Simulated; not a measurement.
HfGeN₄Si:
```xyz
7
Lattice="3.0784 0.0000 0.0000 -1.5392 2.6660 0.0000 0.0000 0.0000 40.0000" Properties=species:S:1:pos:R:3 pbc="T T F"
N      1.5392     0.8887    16.5028
Si     0.0000     0.0000    16.9550
N      0.0000     0.0000    18.6960
Hf     0.0000     1.7773    19.8910
N      1.5392     0.8887    21.0754
Ge     1.5392     0.8887    22.9270
N      0.0000     0.0000    23.4972
```
Free-standing layer in the xy plane with vacuum along z and no interaction between images.

Relaxed with r²SCAN+D4. r²SCAN+D4 in a plane-wave PAW code gives a gap of 1.68 eV.

What gap does HSE06 give on the same cell (PAW)?

2.35 eV, 0.67 eV more. The hybrid was solved on a coarser mesh and at special points; its gap is the smallest among all of these.

Cost on shared cores: the r²SCAN+D4 run (SCF on a 12×12×1 mesh, then bands and DOS) around 12 core-minutes (rough), the HSE06 run (SCF on 9×9×1, then a few points) about 21 core-minutes (a rough figure); the tasks are unlike.

Space group P3m1 (Janus MA2Z4-type). The layer was typed in or built on a layer type; whether it exists free-standing was not checked. The cell was relaxed with r²SCAN+D4 under the symmetry of its start; whether a distortion lowers the energy is not shown. No spin polarisation was allowed. Spin–orbit coupling is left out wherever it is not named.

Potentials: the later of the program's two PAW sets.
